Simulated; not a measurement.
CdWO4:
```
CELL_PARAMETERS angstrom
      5.01290     0.00000     0.00000
      0.00000     5.89668     0.00000
     -0.10393     0.00000     5.05619
ATOMIC_POSITIONS crystal
  Cd 0.50000 0.69040 0.75000
  Cd 0.50000 0.30960 0.25000
  W  0.00000 0.17639 0.75000
  W  0.00000 0.82361 0.25000
  O  0.79859 0.09621 0.05324
  O  0.20141 0.90379 0.94676
  O  0.20141 0.09621 0.44676
  O  0.79859 0.90379 0.55324
  O  0.75628 0.36887 0.61526
  O  0.24372 0.63113 0.38474
  O  0.24372 0.36887 0.88474
  O  0.75628 0.63113 0.11526
```

Relaxed with PBEsol. Special points in fractions of this cell's reciprocal vectors: Γ (0.000, 0.000, 0.000); Z (0.000, 0.500, 0.000); D (0.000, 0.500, 0.500); B (0.000, 0.000, 0.500); A (-0.500, 0.000, 0.500); E (-0.500, 0.500, 0.500); C2 (-0.500, 0.500, 0.000); Y2 (-0.500, 0.000, 0.000).

Problem. List the band energies nearest the valence-band maximum at these points for the unnamed program at the PBEsol with spin–orbit coupling level (PAW).

Solution. In eV from the valence-band maximum; about four levels below and three above (degenerate sets whole), none deeper than 8.9 eV; points with the same levels are listed once.

```tsv
k	below	above
Γ	-0.39 -0.39 -0.31 -0.31	3.29 3.29 3.69 3.69
Z	-0.63 -0.63 -0.04 -0.04	2.94 2.94 3.71 3.71
D	-0.17 -0.17 -0.17 -0.17	3.30 3.30 3.30 3.30
B	-0.16 -0.16 -0.16 -0.16	3.38 3.38 3.38 3.38
A	-0.25 -0.25 -0.25 -0.25	3.50 3.50 3.50 3.50
E	-0.48 -0.48 -0.48 -0.48	3.54 3.54 3.54 3.54
C2	-0.63 -0.63 -0.45 -0.45	3.31 3.31 3.68 3.68
Y2	-0.29 -0.29 -0.25 -0.25	3.52 3.52 3.58 3.58
```

Space group P2/c. The workflow started from a Materials Project entry (that database holds measured and hypothetical structures alike); the Crystallography Open Database files this formula in space group No. 13, but the cells were not matched. Whether it is the stable phase at ambient conditions was not checked. The cell was relaxed with PBEsol under the symmetry of its start; of distortions, only those at the zone centre were tested. No spin polarisation was allowed. No Hubbard U is applied.

Potentials: the later of the program's two PAW sets.
